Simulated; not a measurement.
Crystals of one structure type (rock salt) and one family of elements, relaxed and computed with plane-wave PAW PBEsol.

```
crystal  K_Hill (GPa)  G_Hill (GPa)
-------  ------------  ------------
KI               12.2           6.1
RbBr             13.9           6.9
KBr              15.4           8.2
NaI              17.1           9.2
CsF              25.4             ?
LiBr             28.8          19.0
LiF              72.1          51.9
```

### Question
Fit a straight line to ln G against ln K and predict the withheld value.

### Answer
Least squares on the 6 shown rows: ln G = 1.22 × ln K + (-1.237), with a scatter of 4 %. For CsF this gives 15.0. The run itself gave 10.6, outside the scatter: the line misses something about this case.

All cells were relaxed under the symmetry of their starts (and spin orders); stability against distortions was not tested throughout. Scalar-relativistic: spin–orbit coupling is off unless named, which matters more the heavier the elements.

Potentials: the later of the program's two PAW sets.
